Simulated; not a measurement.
AlN (rock salt, space group No. 225) at seven volumes, DFT-r²SCAN with PAW potentials, scaled uniformly. One row is withheld.

```tsv
V (Å³/atom)	P (GPa)	gap on the k-mesh (eV)
7.487	?	?
7.734	19.30	5.90
7.981	8.95	5.84
8.228	0.02	5.52
8.475	-7.68	5.23
8.722	-14.33	4.94
8.968	-20.06	4.68
```

Fit the shown pressures and predict the withheld one.

P = (3/2)B₀(x^(7/2) − x^(5/2))[1 + (3/4)(B′ − 4)(x − 1)] with x = (V₀/V)^(2/3). Least squares on the six rows gives V₀ = 8.229 Å³/atom, B₀ = 276 GPa, B′ = 3.91. At V = 7.487, x = 1.0650 and P = 31.37 GPa. The run itself gave 31.32 GPa.

Do the same for the gap.

A parabola in y = ln(V/V₀) gives E_g = 5.53 + (-8.2)y + (-23)y² eV; at y = -0.0945 that is 6.09 eV. The run gave 5.84 eV, so one smooth curve does not hold; the edges may move to other bands or points.

Space group Fm-3m (rock salt). This is a known high-pressure phase of the composition, relaxed here at zero pressure, then scaled to the volumes above, all without thermal motion. The relaxation with r²SCAN began from a looser trigonal cell, kept that cell's symmetry and ended in rock salt; whether a distortion lowers the energy is not shown. The volume moved by -17 % from the start of the relaxation.

Potentials: the later of the program's two PAW sets.
